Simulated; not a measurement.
Input and command of a calculation (plane waves; scalar-relativistic PAW potentials unless the input names others):

```yaml
crystal:
  lattice:
    - [6.0532486405, 0.0, 0.0]
    - [0.0, 6.0532486405, 0.0]
    - [0.0, 0.0, 6.0532486405]
  atoms:
    - { symbol: Rb, position: [0.0, 0.5, 0.5] }
    - { symbol: Rb, position: [0.5, 0.0, 0.5] }
    - { symbol: Rb, position: [0.5, 0.5, 0.0] }
    - { symbol: Ag, position: [0.0, 0.0, 0.0] }
basis:
  ecutwfc: 420
kpoints:
  mp_grid: { grid: [8, 8, 8] }
hamiltonian:
  xc: pbesol
scf:
  occupations: { method: fermi_dirac, width: 0.3 }
  n_extra_bands: 0
  max_iter: 80
output:
  forces: true
  eigenvalues: true
  stress: true
```

```bash
dft run input.yaml --threads 1 --pin off --max-ram 1331MiB --backend cpu --events-out ev --progress --plain --runs-dir out
```

**Question.** What will the program do with this input?

**Answer.** The program refuses it, because of too few bands (scf.n_extra_bands: not typed → 0). Also changed, but not at fault: scf.occupations: {"method": "gaussian", "width": 0.1} → {"method": "fermi_dirac", "width": 0.3}. With the sound run's settings it is accepted.

Abridged log:
```
Error: inconsistent input (scf.n_extra_bands, scf.occupations.method): n_bands = 23 leaves no empty band above the 23 bands per channel that the deck's 46 electrons occupy, and the occupations search for the Fermi level (a smearing at a finite width, or tetrahedra): a level found among occupied bands alone can fill a metal as an insulator; raise scf.n_extra_bands until at least 24 bands are solved (omitted, it auto-derives to 33) (see scf.n_extra_bands in the input reference)
```